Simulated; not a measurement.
BaF2:
```cif
data_Ba4F8
_chemical_formula_sum 'Ba4 F8'
_space_group_name_H-M_alt 'P 1'
_space_group_IT_number 1
_cell_length_a 6.64280
_cell_length_b 4.01359
_cell_length_c 7.85732
_cell_angle_alpha 90.000
_cell_angle_beta 90.000
_cell_angle_gamma 90.000
loop_
_space_group_symop_operation_xyz
  'x, y, z'
loop_
_atom_site_label
_atom_site_type_symbol
_atom_site_fract_x
_atom_site_fract_y
_atom_site_fract_z
_atom_site_occupancy
Ba1 Ba 0.24984 0.75000 0.11449 1
Ba2 Ba 0.75016 0.25000 0.88551 1
Ba3 Ba 0.25016 0.25000 0.61449 1
Ba4 Ba 0.74984 0.75000 0.38551 1
F1 F 0.02777 0.25000 0.33294 1
F2 F 0.97223 0.75000 0.66706 1
F3 F 0.47223 0.75000 0.83294 1
F4 F 0.52777 0.25000 0.16706 1
F5 F 0.64126 0.25000 0.57026 1
F6 F 0.35874 0.75000 0.42974 1
F7 F 0.85874 0.75000 0.07026 1
F8 F 0.14126 0.25000 0.92974 1
```

Relaxed with PBEsol.

### Question
Decompose the optical modes at the zone centre into irreducible representations, and say which are infrared and Raman allowed.

### Answer
Point group mmm: Γ_opt = 6Ag + 3Au + 3B1g + 5B1u + 6B2g + 2B2u + 3B3g + 5B3u. Infrared: B1u, B2u, B3u. Raman: Ag, B1g, B2g, B3g.

### Question
Assign frequencies (DFPT, plane-wave PAW PBEsol; without the LO–TO term).

### Answer
Au 38, B3g 64, Ag 72, B1u 79, B1g 80, B3u 90, Ag 108, B2g 135, B2u 141, Ag 143, B1u 148, Au 148, B1g 152, B2g 153, B3g 166, B3u 168, B2g 170, Ag 186, B1u 186, B3u 187, B3u 214, B2g 225, Au 225, B2g 238, B2u 242, Ag 246, B1g 253, Ag 258, B3g 259, B1u 265, B1u 296, B2g 312, B3u 335 cm⁻¹.

Subscripts of B labels follow the axes of the standard setting.

Space group Pnma. The workflow started from a Materials Project entry (that database holds measured and hypothetical structures alike); the Crystallography Open Database copy checked does not list it. It is not the phase usual at ambient conditions (space group No. 225). Symmetry was held in the PBEsol relaxation; of distortions, only those at the zone centre were tested. Scalar-relativistic: spin–orbit coupling is off unless named, which matters more the heavier the elements.

Potentials: the later of the program's two PAW sets.
